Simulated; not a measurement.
A run. Input:

Input:
```yaml
crystal:
  lattice:
    - [2.2195662701, 1.2814671835, 7.2420575758]
    - [-2.2195662701, 1.2814671835, 7.2420575758]
    - [0.0, -2.5629343671, 7.2420575758]
  atoms:
    - { symbol: Al, position: [0.9994510089, 0.9994510089, 0.9994510089] }
    - { symbol: In, position: [0.5006601135, 0.5006601135, 0.5006601135] }
    - { symbol: Sb, position: [0.1208391067, 0.1208391067, 0.1208391067] }
    - { symbol: Sb, position: [0.6290567709, 0.6290567709, 0.6290567709] }
kpoints:
  mp_grid: { grid: [7, 7, 7] }
  band_path:
    path:
      - [[0.0, 0.0, 0.0], [0.5, 0.5, 0.5], [0.8124596172, 0.1875403828, 0.5]]  # Γ-T-H_2
      - [[0.5, -0.1875403828, 0.1875403828], [0.5, 0.0, 0.0], [0.0, 0.0, 0.0], [0.3437701914, -0.3437701914, 0.0]]  # H_0-L-Γ-S_0
      - [[0.6562298086, 0.0, 0.3437701914], [0.5, 0.0, 0.5], [0.0, 0.0, 0.0]]  # S_2-F-Γ
      - [VBM, CBM]
    npoints: 16
basis: { xc_grid: 2 }
hamiltonian:
  xc: lda
  pseudopotentials: { kind: paw }
scf:
  n_extra_bands: 8
  convergence: { dr2_threshold: 0.0000000001 }
  occupations: { method: fixed }
checkpoint: { write: static.run }
output:
  forces: true
  stress: true
  eigenvalues: true
  cutoff_correction: 700 eV
  dos:
    e_range: [-15.0, 12.0]
    de: 0.05
    nscf_kmesh: { grid: [11, 11, 11] }
    projected: { site_lists: { cell: [Al, In, Sb] } }
```

Output (shortened):

```
basis.fft_grid_basis auto: the FFT boxes are laid along the combinations [[1, 0, -1], [0, 1, -1], [0, 0, 1]] of the cell's own vectors, 4.439, 4.439 and 7.682 …
Pseudopotential: Al, paw, valence charge 3
Pseudopotential: In, paw, valence charge 13
Pseudopotential: Sb, paw, valence charge 15
Functional definition: SPW92
Crystal: 4 atoms, lattice volume = 123.592 Å³
Basis set: ecut = 420 eV, 2437 PW (Γ), FFT grids on a1−a3, a2−a3, a3, exchange–correlation on 60×60×108 points (8 copies of the dense FFT grid, shifted against one another)
Bands: 31, of which v1, the nominal top of the filled ones, is band 23 counted from 1 (22 counted from 0)
Symmetry: 6 space group operations
Space group: R3m (ITA 160), of the structure as read, at distance tolerance 5.0e-5 Å
k-points: 44 of 343 (time reversal used)
SCF iter   1: F=—  HF=-18642.110684 eV  |F-HF|=—  |Δ(HF+E_count)|=         —  Δρ=6.28e-3  dr2=4.51e-2  ethr=1.77e-3  ⟨swp⟩=5.0  Hψ=5336  notcnv=0  defer=262
preconditioner: auto → Resta (q_TF=auto, 2.314 Å⁻¹)
SCF iter   2: F=—  HF=-18642.097507 eV  |F-HF|=—  |Δ(HF+E_count)|=   1.32e-2  Δρ=2.95e-3  dr2=7.73e-3  ethr=9.81e-5  ⟨swp⟩=2.4  Hψ=2187  notcnv=0  defer=264
SCF iter   3: F=—  HF=-18642.095837 eV  |F-HF|=—  |Δ(HF+E_count)|=   1.67e-3  Δρ=5.49e-4  dr2=4.78e-4  ethr=1.68e-5  ⟨swp⟩=3.1  Hψ=2365  notcnv=0  defer=264
SCF iter   4: F=—  HF=-18642.095777 eV  |F-HF|=—  |Δ(HF+E_count)|=   5.99e-5  Δρ=1.96e-4  dr2=6.62e-5  ethr=1.04e-6  ⟨swp⟩=2.0  Hψ=2278  notcnv=0  defer=264
SCF iter   5: F=—  HF=-18642.095788 eV  |F-HF|=—  |Δ(HF+E_count)|=   1.06e-5  Δρ=4.30e-5  dr2=4.22e-6  ethr=1.44e-7  ⟨swp⟩=2.0  Hψ=1404  notcnv=0  defer=221
SCF iter   6: F=—  HF=-18642.095787 eV  |F-HF|=—  |Δ(HF+E_count)|=   6.42e-7  Δρ=2.26e-5  dr2=8.15e-7  ethr=9.18e-9  ⟨swp⟩=2.0  Hψ=2074  notcnv=0  defer=114
SCF iter   7: F=—  HF=-18642.095787 eV  |F-HF|=—  |Δ(HF+E_count)|=   2.49e-7  Δρ=4.52e-6  dr2=2.73e-8  ethr=1.77e-9  ⟨swp⟩=2.0  Hψ=2051  notcnv=0  defer=114
SCF iter   8: F=—  HF=-18642.095787 eV  |F-HF|=—  |Δ(HF+E_count)|=   9.31e-9  Δρ=1.26e-6  dr2=2.10e-9  ethr=5.94e-11  ⟨swp⟩=2.0  Hψ=2051  notcnv=0  defer=114
SCF iter  10: F=-18642.095787 eV  HF=-18642.095787 eV  |F-HF|=7.28e-12  |Δ(HF+E_count)|=  3.64e-11  Δρ=7.31e-8  dr2=1.14e-11  ethr=1.00e-12  ⟨swp⟩=12.8  Hψ=7524  notcnv=0
SCF 1 converged in 10 iterations: F = -18642.095787 eV  dr2 = 1.14e-11
NSCF: frozen V_eff on 32 k-points
NSCF: frozen V_eff on 32 k-points
NSCF: frozen V_eff on 32 k-points
NSCF: frozen V_eff on 32 k-points
NSCF: frozen V_eff on 17 k-points
NSCF: frozen V_eff on 8 k-points
NSCF: frozen V_eff on 3 k-points
NSCF: frozen V_eff on 3 k-points
NSCF: frozen V_eff on 3 k-points
NSCF: frozen V_eff on 3 k-points
NSCF: frozen V_eff on 3 k-points
NSCF: frozen V_eff on 132 k-points
NSCF: frozen V_eff on 146 k-points
SCF converged after 10 iterations
Free energy (F): -18642.095787 eV
Harris-Foulkes:  -18642.095787 eV  (|F-HF|=7.28e-12)
Internal energy: -18642.095787 eV  (E = F + TS)
E sigma→0 (E₀):  -18642.095787 eV
Estimated correction to a cutoff of 700 eV: -0.005158 eV
Fermi energy:    6.872110 eV
--- Per-component energies (eV) ---
  E_band       = -471.033144
  E_kinetic    = 685.064545
  E_local      = -5311.603434  (includes V_loc(G=0)·N_el)
  E_nonlocal   = 1116.071017
  E_hartree    = 2334.072786
  E_xc         = -528.238653
  E_vxc        = -324.720246  (∫ρ·V_xc dr)
  E_paw        = -13315.179656  (= ΣΔE_a)
  E_vpaw       = -1303.990591  (= ΣTr[D̂ρ^β])
  E_aug_tail   = 0.000017  (compensation charges beyond the density's cutoff)
  E_ewald      = -3623.740309
  E_core_change = 1.457900  (= ΣΔE_core)
  E_smearing   =  0.000000  (= −TS)
  E_closure    = 0.000000  (closes the sum)
  Σ components = -18642.095787   (vs F -18642.095787, Δ=0.00e0)
  [band-id]    e_kinetic+e_local+e_nonlocal+2·e_hartree+e_vxc+e_vpaw+e_augmentation_tail = -471.033119   (vs E_band -471.033144, Δ=2.47e-5)
--- Forces (eV/Å), atoms counted from 1 ---
  atom   1  Al     0.00000000     0.00000000     0.00019180
  atom   2  In     0.00000000     0.00000000     0.00002380
  atom   3  Sb     0.00000000     0.00000000    -0.00054983
  atom   4  Sb     0.00000000     0.00000000     0.00033418
  max |Σ_I F_I| component: 5.41e-8 eV/Å
--- Stress (GPa, compression-positive) ---
       -0.000613       0.000000       0.000000
        0.000000      -0.000613       0.000000
        0.000000       0.000000       0.000123
  P = ⅓ Tr σ = -0.0004 GPa (-0.004 kbar)
--- Band table (eV; the first three rows and the last of 44) ---
  k-point 0: bands = ["-21.6303", "-21.6154", "-21.6154", "-21.5989", "-21.5989", "-21.5052", "-21.5052", "-21.4961", "-21.4792", "-21.4792", "-7.6523", "-7.6156", "-7.6156", "-7.5292", "-7.5292", "-4.1188", "-2.7009", "1.1250", "5.6866", "5.6866", "6.6765", …
  k-point 1: bands = ["-21.6299", "-21.6156", "-21.6152", "-21.5989", "-21.5984", "-21.5053", "-21.5048", "-21.4959", "-21.4793", "-21.4790", "-7.6570", "-7.6171", "-7.6099", "-7.5321", "-7.5288", "-3.9433", "-2.5853", "1.2206", "4.5255", "5.1412", "5.4692", …
  k-point 2: bands = ["-21.6291", "-21.6160", "-21.6148", "-21.5990", "-21.5974", "-21.5056", "-21.5039", "-21.4952", "-21.4796", "-21.4785", "-7.6755", "-7.6123", "-7.5983", "-7.5382", "-7.5264", "-3.4501", "-2.3230", "1.3099", "3.2106", "3.5546", "5.0902", …
  k-point 43: bands = ["-21.6299", "-21.6156", "-21.6152", "-21.5989", "-21.5984", "-21.5053", "-21.5048", "-21.4959", "-21.4793", "-21.4790", "-7.6576", "-7.6164", "-7.6099", "-7.5321", "-7.5288", "-3.4557", "-3.3526", "2.8064", "3.3765", "4.8328", "5.5052", …
```

Cost: around 100 core-seconds (rough) on shared cores.

The workflow started from a Materials Project entry (that database holds measured and hypothetical structures alike); the Crystallography Open Database copy checked does not list it. With Al and In taken as one species the cell has the higher symmetry F-43m, so it may be an ordered model of a mixed-site phase. Its standing as an ambient phase is unchecked. The cell was relaxed with LDA under the symmetry of its start; of distortions, only those at the zone centre were tested. Scalar-relativistic: spin–orbit coupling is off unless named, which matters more the heavier the elements.

Potentials: the later of the program's two PAW sets.

The program is a plane-wave DFT code.
